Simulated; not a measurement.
**WCl₆ and its competing phases**

Computed with DFT PBE, scalar-relativistic, plane waves, PAW. All cells share a 420 eV cutoff and Γ-centred k meshes spaced at most about 0.3 Å⁻¹ (about 0.25 or finer for metals, 2π included). Spin is collinear in cells that carry moments; the others ran without spin or lost their moments.

The zero of energy is the elements' standard structures at the same level (Cl₂ as a molecule); no fitted shifts are applied.

These are static total energies at zero pressure. Weakly bound directions are ill-defined at this level, which has no dispersion term (R-3), and this can change margins and order among such cells. Spin–orbit coupling, which can matter for W, is left out. Another magnetic order may lie lower.

The competitors are the elements and 4 reference phases of this chemical system (from databases or known types: WCl2, WCl4, WCl5, WCl6), relaxed at the same level; other known phases may be missing.

The candidate was reached from: random cell.

Space group Fm-3m (No. 225). a = 8.449 Å, b = 8.449 Å, c = 8.449 Å, α = 90.00°, β = 90.00°, γ = 90.00°
```csv
atom,site,symmetry,x,y,z
W,4a,m-3m,0.0000,0.0000,0.0000
Cl,24d,m.mm,0.0000,0.7500,0.7500
```

**Question.** Is it stable, and against what?

**Answer.** Not the lowest form: another structure of the same formula lies lower. Its formation energy is 0.772 eV/atom. The lowest competing phase at this composition is this:

```json
{"phase": "WCl6", "space group": "R-3 (No. 148)", "source": "Materials Project", "share of atoms": "1.0000", "ΔE_f (eV/atom)": "-0.925"}
```

The candidate lies 1.70 eV/atom above this phase. The candidate matches no cell in the subsets of the Crystallography Open Database and the Materials Project at hand. A phase this far over the hull is unlikely to be made. It carries opposed, unequal moments (W +2.4, Cl -0.5 μB) on the magnetic atoms, averaged by element; signs in the order of the file + − − − − − −.
